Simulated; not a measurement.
How far is this HfHBr3 from the hull?

These are results of DFT PBE, scalar-relativistic, plane waves, PAW, not measurements. Settings: cutoff 420 eV, Γ-centred meshes spaced at most about 0.3 Å⁻¹, and about 0.25 Å⁻¹ or finer for metals (2π included), Gaussian smearing. No spin polarisation.

Formation energies are uncorrected and refer to the elements' standard structures at the same level (H₂ as a molecule). The references include crystalline Br.

These are static total energies at zero pressure. No dispersion correction is applied, so the spacing and binding between layers, chains or molecules are poorly described (HfHBr3 Amm2, HfBr4 Pa-3). Spin–orbit coupling, which can matter for Hf, is left out. The reference form of Br is held partly by dispersion forces, which this level lacks. With hydrogen, zero-point motion can shift formation energies by some tens of meV/atom.

The competitors are the elements and 5 reference phases of this chemical system (from databases or known types: HBr, HfBr3, HfBr4, HfH2, HfH3), relaxed at the same level; other known phases may be missing.

The candidate was reached from: SrNiO3 type (C2), changed on relaxing.

```yaml
crystal:
  lattice:
    - [3.41741, 0.00000, 0.00000]
    - [0.00000, 5.09305, 5.08414]
    - [0.00000, -5.09305, 5.08414]
  atoms:
    - { symbol: Hf, position: [0.00000, 0.56172, 0.56172] }
    - { symbol: H, position: [0.50000, 0.45181, 0.45181] }
    - { symbol: Br, position: [0.50000, 0.79238, 0.36886] }
    - { symbol: Br, position: [0.50000, 0.36886, 0.79238] }
    - { symbol: Br, position: [0.00000, 0.80642, 0.80642] }
```

Problem. Into what would it decompose?

Solution. Its formation energy is -0.874 eV/atom. The lowest competing mixture at this composition is this:

| phase | space group | source | share of atoms | ΔE_f (eV/atom) |
| --- | --- | --- | --- | --- |
| H₂ gas | - | element | 0.1000 | 0.000 |
| HfBr4 | Pa-3 (No. 205) | Materials Project | 0.7500 | -1.379 |
| HfH2 | I4/mmm (No. 139) | COD | 0.1500 | -0.473 |

The mixture lies at -1.105 eV/atom, and the candidate lies 0.23 eV/atom above it. The candidate matches no cell in the subsets of the Crystallography Open Database and the Materials Project at hand. Such a cell could exist only far from equilibrium.
